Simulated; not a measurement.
**Question.** Write an input for a single-point calculation of PaNiGe with PBEsol (scalar-relativistic), a cutoff of 420 eV (density cutoff 4 times that), a Γ-centred 6×6×4 mesh and Gaussian smearing of 0.05 eV, with collinear spin, starting moments 2.00, 0.80, 0.00 μB on the atoms in order. Forces, stress and eigenvalues are wanted, and also Löwdin populations. The structure:
```
CELL_PARAMETERS angstrom
4.1463024004 0.0000000000 0.0000000000
-2.0731512003 3.5908032106 0.0000000000
0.0000000000 0.0000000000 4.4653893989
ATOMIC_POSITIONS crystal
Pa 0.0000000000 0.0000000000 0.0000000000
Ni 0.6666666667 0.3333333333 0.5000000000
Ge 0.3333333333 0.6666666667 0.5000000000
```

**Answer.** 
```yaml
crystal:
  lattice:
    - [4.1463024004, 0.0, 0.0]
    - [-2.0731512003, 3.5908032106, 0.0]
    - [0.0, 0.0, 4.4653893989]
  atoms:
    - { symbol: Pa, position: [0.0, 0.0, 0.0], spin: 2.0 }
    - { symbol: Ni, position: [0.6666666667, 0.3333333333, 0.5], spin: 0.8 }
    - { symbol: Ge, position: [0.3333333333, 0.6666666667, 0.5] }
basis:
  ecutwfc: 420
  ecutrho_ratio: 4
kpoints:
  mp_grid: { grid: [6, 6, 4] }
hamiltonian:
  xc: pbesol
scf:
  occupations: { method: gaussian, width: 0.05 }
output:
  forces: true
  stress: true
  eigenvalues: true
  populations: true
magnetization:
  spin_polarized: true
```

Launched as:
```sh
dft run input.yaml --threads 4 --pin off --max-ram 4096MiB --backend cpu --events-out ev --progress --plain --runs-dir out
```

Run as written, it has 45 valence electrons, 1281 plane waves at Γ, 12 symmetry operations and 21 irreducible k-points; it took 14 SCF iterations in all. Run time: 6.1 s on 4 threads of Arm Neoverse V1, with other jobs on the host, peak memory 0.46 GiB.

The cell came from substitution into a structure type; whether the compound takes it is for experiment to say.
